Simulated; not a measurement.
Input and command of a plane-wave DFT calculation:

```yaml
crystal:
  lattice:
    - [3.7872553061, 0.0, 0.0]
    - [0.0, 3.7872553061, 0.0]
    - [0.0, 0.0, 3.7872553061]
  atoms:
    - { symbol: Ru, position: [0.0, 0.5, 0.5] }
    - { symbol: Ru, position: [0.5, 0.0, 0.5] }
    - { symbol: Ru, position: [0.5, 0.5, 0.0] }
    - { symbol: Ir, position: [0.0, 0.0, 0.0] }
basis:
  ecutwfc: 420
kpoints:
  mp_grid: { grid: [4, 4, 4] }
hamiltonian:
  xc: pbe
scf:
  occupations: { method: gaussian, width: 0.1 }
  lower_state_search: "off"
output:
  forces: true
  stress: true
  eigenvalues: true
relax:
  adjacent_minimum: "off"
  f_tol: 0.04
  max_steps: 70
  cell: { stress_tol: 0.4 }
```

```bash
dft run input.yaml --threads 1 --pin off --max-ram 2560MiB --backend cpu --events-out ev --progress --plain --runs-dir out
```

Processor: Arm Neoverse V2, 1 thread, on a host shared with other jobs.

**Question.** How long does it run, and how much memory does it take?

**Answer.** About 6.8 s on 1 thread of Arm Neoverse V2 (shared host), peak memory 0.32 GiB. It solves 39 bands at 10 k points (the mesh reduced by the symmetry that the task leaves, which can be less than the crystal's) with about 1045 plane waves (on the last cell), in 31 SCF iterations over 5 ionic steps.
